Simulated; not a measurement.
VN (rock salt) is sheared across one {100} plane: the third cell vector gains the shift, so faults repeat every 6.2 Å. The cut lies between planes 2.06 Å apart; the cell height is held.

```yaml
crystal:
  lattice:
    - [2.91110, 0.00000, 0.00000]
    - [0.00000, 2.91110, 0.00000]
    - [1.45555, 1.45555, 6.17538]
  atoms:
    - { symbol: N, position: [0.00000, 0.00000, 0.83333] }
    - { symbol: N, position: [0.33333, 0.33333, 0.16667] }
    - { symbol: N, position: [0.66667, 0.66667, 0.50000] }
    - { symbol: V, position: [0.50000, 0.50000, 0.83333] }
    - { symbol: V, position: [0.83333, 0.83333, 0.16667] }
    - { symbol: V, position: [0.16667, 0.16667, 0.50000] }
```

In-plane vectors a = (2.911, 0.000) Å, b = (0.000, 2.911) Å, area 8.47 Å². The shift is s times the vector a (length 2.911 Å), so s = 1 restores the start. The shift is rigid: no atom relaxes. γ = [E(shift) − E(0)] / area.

Computed with PBE (plane waves to 420 eV, PAW, scalar-relativistic). k mesh 14×14×14 (Γ-centred), Fermi-Dirac smearing 0.05 eV. E is the zero-smearing estimate. Stress and pressure are positive under compression. With partly filled bands, the k mesh leaves noise in γ, roughly 0.02 J/m² as judged from a few cases. Faults lie only 6.2 Å apart, and holding the cell height and the atoms raises γ above its relaxed value. The PAW data are the program's earlier set. VN is run without spin polarisation. VN was relaxed with its symmetry unable to fall. The zero of γ is zero shift.

| shift (Å) | γ (J/m²) | σ normal to the fault (GPa) |
|---|---|---|
| 0.000 | 0.00 | 0.3 |
| 0.243 | 0.09 | -0.7 |
| 0.485 | … | … |
| 0.728 | 0.93 | -1.2 |
| 0.970 | 1.72 | … |
| 1.213 | 2.38 | … |
| 1.456 | 2.63 | 14.5 |
| 1.698 | 2.38 | … |
| 1.941 | 1.72 | … |
| 2.183 | 0.93 | -1.2 |
| 2.426 | … | … |
| 2.669 | 0.09 | -0.7 |

Problem. Fill in the missing entries.

Solution. 
- 0.485, γ (J/m²): 0.37
- 0.485, σ normal to the fault (GPa): -2.2
- 0.970, σ normal to the fault (GPa): 4.3
- 1.213, σ normal to the fault (GPa): 11.6
- 1.698, σ normal to the fault (GPa): 11.6
- 1.941, σ normal to the fault (GPa): 4.3
- 2.426, γ (J/m²): 0.37
- 2.426, σ normal to the fault (GPa): -2.2

(The slope of γ gives the shear force per area between the displaced halves; near zero shift its curvature is an elastic stiffness.)
